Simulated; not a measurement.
Ge$_{2}$H:
```yaml
crystal:
  lattice:
    - [4.06645, 0.00000, 0.00000]
    - [-2.03323, 3.52165, 0.00000]
    - [0.00000, 0.00000, 41.00000]
  atoms:
    - { symbol: Ge, position: [0.66667, 0.33333, 0.45067] }
    - { symbol: Ge, position: [0.00000, 0.00000, 0.46987] }
    - { symbol: Ge, position: [0.00000, 0.00000, 0.53013] }
    - { symbol: Ge, position: [0.33333, 0.66667, 0.54933] }
    - { symbol: H, position: [0.66667, 0.33333, 0.41268] }
    - { symbol: H, position: [0.33333, 0.66667, 0.58732] }
```
The layer is periodic in x and y and isolated along z.

In-plane strain on the PBE-relaxed layer, atoms relaxed; plane-wave PAW PBE. Band edges on the k-mesh, from the upper vacuum level. Strained cells keep their symmetry and size, so buckling under compression is not allowed; words on stability below refer to the unstrained layer.

```json
[
 {"strain x / y (%)": "-4 / -4", "ΔE (meV/atom)": "(withheld)", "tension xx (N/m)": "(withheld)", "tension yy (N/m)": "(withheld)", "thickness (Å)": "(withheld)", "VBM (eV)": "(withheld)", "CBM (eV)": "(withheld)"},
 {"strain x / y (%)": "-2 / -2", "ΔE (meV/atom)": "6.8", "tension xx (N/m)": "-2.38", "tension yy (N/m)": "-2.38", "thickness (Å)": "7.21", "VBM (eV)": "-4.46", "CBM (eV)": "-3.59"},
 {"strain x / y (%)": "-1 / 0", "ΔE (meV/atom)": "0.7", "tension xx (N/m)": "-0.91", "tension yy (N/m)": "-0.20", "thickness (Å)": "7.17", "VBM (eV)": "-4.56", "CBM (eV)": "-3.94"},
 {"strain x / y (%)": "0 / 0", "ΔE (meV/atom)": "0.0", "tension xx (N/m)": "0.00", "tension yy (N/m)": "0.00", "thickness (Å)": "7.16", "VBM (eV)": "-4.64", "CBM (eV)": "-4.05"},
 {"strain x / y (%)": "1 / 0", "ΔE (meV/atom)": "0.6", "tension xx (N/m)": "0.86", "tension yy (N/m)": "0.19", "thickness (Å)": "7.15", "VBM (eV)": "-4.65", "CBM (eV)": "-4.16"},
 {"strain x / y (%)": "2 / 2", "ΔE (meV/atom)": "6.1", "tension xx (N/m)": "1.96", "tension yy (N/m)": "1.96", "thickness (Å)": "7.12", "VBM (eV)": "-4.79", "CBM (eV)": "-4.45"},
 {"strain x / y (%)": "4 / 4", "ΔE (meV/atom)": "(withheld)", "tension xx (N/m)": "(withheld)", "tension yy (N/m)": "(withheld)", "thickness (Å)": "(withheld)", "VBM (eV)": "(withheld)", "CBM (eV)": "(withheld)"}
]
```

Q: Complete the blanks.

A: 
- 4 / 4, ΔE (meV/atom): 23.2
- 4 / 4, tension xx (N/m): 3.54
- 4 / 4, tension yy (N/m): 3.54
- 4 / 4, thickness (Å): 7.08
- 4 / 4, VBM (eV): -4.91
- 4 / 4, CBM (eV): -4.77
- -4 / -4, ΔE (meV/atom): 28.5
- -4 / -4, tension xx (N/m): -5.23
- -4 / -4, tension yy (N/m): -5.23
- -4 / -4, thickness (Å): 7.26
- -4 / -4, VBM (eV): -4.23
- -4 / -4, CBM (eV): -3.05

Space group P-3m1 (diamond (111) sheet of 2 bilayers). The layer was typed in or built on a layer type; whether it exists free-standing was not checked. The cell was relaxed with PBE under the symmetry of its start; its stability against distortions is not shown here. Scalar-relativistic: spin–orbit coupling is off unless named, which matters more the heavier the elements.

Potentials: the later of the program's two PAW sets.

Edges and masses are those of Kohn–Sham bands, whose gap is no quasiparticle gap.
